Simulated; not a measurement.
A starting guess for Mg2Sn:

```
CELL_PARAMETERS angstrom
      7.05344     0.00000     0.00000
      0.00000     7.05344     0.00000
      0.00000     0.00000     7.05344
ATOMIC_POSITIONS crystal
  Mg 0.75000 0.75000 0.75000
  Mg 0.75000 0.25000 0.25000
  Mg 0.25000 0.75000 0.25000
  Mg 0.25000 0.25000 0.75000
  Sn 0.00000 0.00000 0.00000
  Sn 0.50000 0.50000 0.50000
```

Task: What pressure does PBE (plane waves, PAW) find here?

Result: -3.0 GPa.

Task: Cell and atoms are relaxed under the start's symmetry. What changes?

Result: The volume shrinks by 28.8 % and the energy changes by -216 meV/atom; space group Pn-3m. Structure at the end of this first relaxation, on a coarse k-mesh:
```
CELL_PARAMETERS angstrom
      6.29974     0.00000     0.00000
      0.00000     6.29974     0.00000
      0.00000     0.00000     6.29974
ATOMIC_POSITIONS crystal
  Mg 0.75000 0.75000 0.75000
  Mg 0.75000 0.25000 0.25000
  Mg 0.25000 0.75000 0.25000
  Mg 0.25000 0.25000 0.75000
  Sn 0.00000 0.00000 0.00000
  Sn 0.50000 0.50000 0.50000
```

A made-up cell: these elements were put on the sites of a structure type; neither database checked (COD, Materials Project) lists it. COD files the formula under space group No. 225, 227, so this cell is another polymorph or a model. Whether it is the stable phase at ambient conditions was not checked. Symmetry was held in the PBE relaxation; its stability against distortions is not shown here. Scalar-relativistic: spin–orbit coupling is off unless named, which matters more the heavier the elements.

Potentials: the later of the program's two PAW sets.
